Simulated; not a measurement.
Consider the following.

ZrO$_{2}$:
```yaml
crystal:
  lattice:
    - [7.58006, 0.00000, 0.00000]
    - [0.00000, 3.39881, 0.00000]
    - [0.00000, 0.00000, 5.34906]
  atoms:
    - { symbol: Zr, position: [0.83068, 0.25000, 0.14520] }
    - { symbol: Zr, position: [0.16932, 0.75000, 0.85480] }
    - { symbol: Zr, position: [0.66932, 0.75000, 0.64520] }
    - { symbol: Zr, position: [0.33068, 0.25000, 0.35480] }
    - { symbol: O, position: [0.11059, 0.25000, 0.10711] }
    - { symbol: O, position: [0.88941, 0.75000, 0.89289] }
    - { symbol: O, position: [0.38941, 0.75000, 0.60711] }
    - { symbol: O, position: [0.61059, 0.25000, 0.39289] }
    - { symbol: O, position: [0.35855, 0.75000, 0.12804] }
    - { symbol: O, position: [0.64145, 0.25000, 0.87196] }
    - { symbol: O, position: [0.14145, 0.25000, 0.62804] }
    - { symbol: O, position: [0.85855, 0.75000, 0.37196] }
```

This is the LDA-relaxed structure. Tensor components refer to the Cartesian frame of this cell.

### Question
All from plane-wave PAW LDA, unless another level is named. Estimate the formation energy from the elements (no fitted shifts).

### Answer
-3.60 eV/atom.

### Question
Predict the smallest direct gap on the standard path.

### Answer
4.33 eV.

### Question
Give the band gap.

### Answer
4.17 eV (indirect).

### Question
And the electron effective mass?

### Answer
1.0, 1.4, 3.6 mₑ (principal values).

### Question
Predict the conduction-band minimum.

### Answer
at Γ.

### Question
What about the valence-band maximum?

### Answer
on the Y–Γ line, 24 % of the way from Y (k = 0.000, 0.380, 0.000 in fractions of the reciprocal vectors).

Space group Pnma. The workflow started from a Materials Project entry (that database holds measured and hypothetical structures alike); the Crystallography Open Database copy checked does not list it. It is not the phase usual at ambient conditions (space group No. 14). Symmetry was held in the LDA relaxation; whether a distortion lowers the energy is not shown. The run is not spin-polarised. The references are the lowest solids computed at this level, not always the standard phases (solids in place of the gases). Spin–orbit coupling is left out wherever it is not named.

Potentials: the later of the program's two PAW sets.
